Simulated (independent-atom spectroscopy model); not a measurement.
## X-ray reflectivity of La₂O₃ / MgO

Simulated: specular X-ray reflectivity by Parratt recursion with Névot-Croce roughness and Henke factors; no beam divergence or background; θ is the grazing angle of incidence, not 2θ. Photon energy 10000 eV; layers from the top.

| layer | density (g/cm³) | thickness (nm) | roughness of its top (nm) |
| --- | --- | --- | --- |
| La₂O₃ | 5.73 | 11.3 | 0.12 |
| MgO | 3.58 | substrate | 0.36 |

(θ (°), log₁₀ R): (0.100, -0.04), (0.150, -0.06), (0.200, -0.11), (0.250, -0.40), (0.300, -0.80), (0.350, -1.36), (0.400, -1.99), (0.450, -2.15), (0.500, -2.12), (0.550, -2.23), (0.600, -2.49), (0.650, -2.87), (0.700, -3.12), (0.750, -3.05), (0.800, -3.00), (0.850, -3.07), (0.900, -3.28), (0.950, -3.58), (1.000, -3.76), (1.050, -3.68), (1.100, -3.60), (1.150, -3.64), (1.200, -3.80), (1.250, -4.06), (1.300, -4.22), (1.350, -4.16), (1.400, -4.07), (1.450, -4.08), (1.500, -4.21), (1.550, -4.41), (1.600, -4.58), (1.650, -4.55), (1.700, -4.47), (1.750, -4.46), (1.800, -4.54), (1.850, -4.71), (1.900, -4.86), (1.950, -4.88), (2.000, -4.81), (2.050, -4.78), (2.100, -4.84), (2.150, -4.97), (2.200, -5.10), (2.250, -5.15), (2.300, -5.11), (2.350, -5.08), (2.400, -5.11), (2.450, -5.20), (2.500, -5.32), (2.550, -5.38), (2.600, -5.37), (2.650, -5.34), (2.700, -5.36), (2.750, -5.43), (2.800, -5.52), (2.850, -5.59), (2.900, -5.60), (2.950, -5.59), (3.000, -5.59), (3.050, -5.64)

The reflectivity stays below one half from 0.25° on. Away from its ends the grid shows 8 minima deeper than 0.02 in log₁₀ R, and log₁₀ R is -5.6 at 3.05°.
